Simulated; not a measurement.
# SiC with Zr replacing Si: gradients before and after relaxing the atoms

Start: a supercell of SiC (space group P6_3mc) built from an entry of the Crystallography Open Database (COD) (the entry's cell lengths or inner coordinates differ somewhat from later room-temperature determinations), with all atoms left at the host's positions.

Space group P3m1 (No. 156); a = 6.1900, c = 15.1700 Å, γ = 120.00°.

| site | Wyckoff | site symmetry | x | y | z |
| --- | --- | --- | --- | --- | --- |
| Si1 | 3d | .m. | 0.8333 | 0.6667 | 0.1250 |
| Si3 | 1b | 3m. | 0.3333 | 0.6667 | 0.1250 |
| Si5 | 3d | .m. | 0.8333 | 0.6667 | 0.6250 |
| Si7 | 1b | 3m. | 0.3333 | 0.6667 | 0.6250 |
| Si9 | 1a | 3m. | 0.0000 | 0.0000 | 0.2917 |
| Si10 | 3d | .m. | 0.0000 | 0.5000 | 0.2917 |
| Si13 | 3d | .m. | 0.1667 | 0.8333 | 0.7917 |
| Si16 | 1c | 3m. | 0.6667 | 0.3333 | 0.7917 |
| Zr | 1a | 3m. | 0.0000 | 0.0000 | 0.9583 |
| Si18 | 3d | .m. | 0.0000 | 0.5000 | 0.9583 |
| Si21 | 3d | .m. | 0.1667 | 0.8333 | 0.4583 |
| Si24 | 1c | 3m. | 0.6667 | 0.3333 | 0.4583 |
| C25 | 3d | .m. | 0.8333 | 0.6667 | 0.0000 |
| C27 | 1b | 3m. | 0.3333 | 0.6667 | 0.0000 |
| C29 | 3d | .m. | 0.8333 | 0.6667 | 0.5000 |
| C31 | 1b | 3m. | 0.3333 | 0.6667 | 0.5000 |
| C33 | 1a | 3m. | 0.0000 | 0.0000 | 0.1667 |
| C34 | 3d | .m. | 0.0000 | 0.5000 | 0.1667 |
| C37 | 3d | .m. | 0.1667 | 0.8333 | 0.6667 |
| C40 | 1c | 3m. | 0.6667 | 0.3333 | 0.6667 |
| C41 | 1a | 3m. | 0.0000 | 0.0000 | 0.8333 |
| C42 | 3d | .m. | 0.0000 | 0.5000 | 0.8333 |
| C45 | 3d | .m. | 0.1667 | 0.8333 | 0.3333 |
| C48 | 1c | 3m. | 0.6667 | 0.3333 | 0.3333 |

One atom of each set is listed.

Computed with an electronic-structure code: DFT, PBE, plane waves and PAW, scalar-relativistic, 420 eV cutoff, Γ-centred 4×4×2 k-points, Fermi–Dirac smearing 0.01 eV.

The largest force at the start is 7.2 eV/Å. Relaxing the ions at fixed cell moves them by 0.253 Å at most (atom 41, C) and 0.066 Å rms.

```
site  moved (Å)              first shell before                    first shell after  V_zz before (10²¹ V/m²)  η before
 Si1      0.056                   4 C at 1.90 Å                   4 C at 1.86–1.91 Å                     0.43      0.16
Si13      0.062                   4 C at 1.90 Å                   4 C at 1.85–1.91 Å                     0.46      0.35
  Zr      0.020                   4 C at 1.90 Å                   4 C at 2.08–2.13 Å                     0.89      0.00
Si18      0.017                   4 C at 1.90 Å                   4 C at 1.85–1.91 Å                     0.65      0.40
Si21      0.006                   4 C at 1.90 Å                   4 C at 1.88–1.89 Å                     0.21      0.12
 C25      0.181  3 Si at 1.90 Å, 1 Zr at 1.90 Å  3 Si at 1.85–1.86 Å, 1 Zr at 2.08 Å                    -2.24      0.05
 C31      0.047                  4 Si at 1.90 Å                  4 Si at 1.88–1.89 Å                     0.14      0.00
 C37      0.053                  4 Si at 1.90 Å                  4 Si at 1.88–1.90 Å                    0.067      0.22
 C41      0.253  3 Si at 1.90 Å, 1 Zr at 1.90 Å       3 Si at 1.85 Å, 1 Zr at 2.13 Å                    -2.24      0.00
 C42      0.004                  4 Si at 1.90 Å                  4 Si at 1.90–1.91 Å                    0.053      0.75
```

**Question.** What are V_zz and η after the relaxation?

**Answer.** 

```csv
site,V_zz after,η after,change of V_zz
Si1,0.59,0.01,+0.16
Si13,-0.80,0.97,–
Zr,-2.02,0.00,-2.91
Si18,-1.34,0.34,–
Si21,0.14,1.00,-0.07
C25,-2.13,0.01,+0.11
C31,-0.076,0.00,-0.22
C37,-0.25,0.08,–
C41,-2.08,0.00,+0.16
C42,0.27,0.58,+0.22
```

The largest change of V_zz along a kept axis is on Zr, from 0.89 to -2.02. In per cent, |V_zz| changes by -7 to -5 on C (all sites that start above 0.5, bar those whose gradient vanishes or changes sign or whose main axis turns by over 40°). Where |V_zz| stays above 0.1 and the axes keep their order, η moves most on Si21, from 0.12 to 1.00. V_zz changes sign on Zr (same axis), C31 (same axis), Si3 (same axis) (not all in the table). On Si18, Si13, C37, Si5, Si10, C34, C45 (not all in the table) the largest principal value lies along another axis in the second run, so the two V_zz can't be compared directly. The table leaves out 14 of the 24 sites, with |V_zz| up to 0.44; their tensors move by 0.21 at most along any direction. The statements above cover all sites. The host's own positions weren't relaxed first, so part of the change far from the defect can be the host's relaxation.

The defect repeats with the cell of 48 atoms, so it feels its images: sites between two images don't show the values beside a lone defect, and zeros or small values of η there can come from the images' arrangement. C and Si carry a gradient in the pure host already, so the values there aren't the defect's effect alone. Without spin–orbit coupling (the program notes it for Zr) the gradients can shift by some per cent, and by up to a factor of two, as the program warns.
Before: The cell keeps the host's lattice, where the PBE pressure is 7 GPa. The neighbours have not yet relaxed around the defect (largest force 7.2 eV/Å), so the values at and beside it are those of a strained start, not of the defect in a real crystal.
After: The relaxation keeps the site symmetry 3m of the start, so the impurity can move only along its axis; a start off the site could end lower.

Timing: of two timed runs behind this (inputs of 48 atoms), the shorter took 74 s of wall time and the longer 4.4 min, on one thread of Arm Neoverse V2. Launch command: `dft run input.yaml --threads 1 --pin off --max-ram 3072MiB --backend cpu --events-out ev --progress --plain --runs-dir out`. The machines were shared, and the program was a development build.
